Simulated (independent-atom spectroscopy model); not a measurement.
Calculated for a thin film: kinematic factor at the mean atomic weight, Rutherford cross section in the laboratory frame with L'Ecuyer screening, area = atoms × cross section. Energy loss, isotope splitting and nuclear resonances are left out, resolution is ideal, and atoms about as light as the ion give no peak. Conditions: 2 MeV ⁴He ions, scattering angle 165°.

**Question.** Every element of the compound shows at least one peak. Which elements are present, and in what ratio?

| energy (keV) | relative intensity |
| --- | --- |
| 732 | 100.0 |
| 862 | 11.9 |
| 1040 | 65.9 |
| 1111 | 26.0 |
| 1138 | 90.9 |
| 1335 | 56.8 |

In this model the signal per atom, relative to the largest, is 0.160 for the peak at 732, 0.210 for the peak at 862, 0.386 for the peak at 1040, 0.458 for the peak at 1111, 0.533 for the peak at 1138, 1.00 for the peak at 1335.

**Answer.** KMg₃AlSi₃O₁₁F. Assignments: 732 O, 862 F, 1040 Mg, 1111 Al, 1138 Si, 1335 K. Intensity over signal per atom gives O 100.0/0.160 ≈ 630, F 11.9/0.210 ≈ 57, Mg 65.9/0.386 ≈ 170, Al 26.0/0.458 ≈ 57, Si 90.9/0.533 ≈ 170, K 56.8/1.00 ≈ 57, in the ratio 11 : 1 : 3 : 1 : 3 : 1.
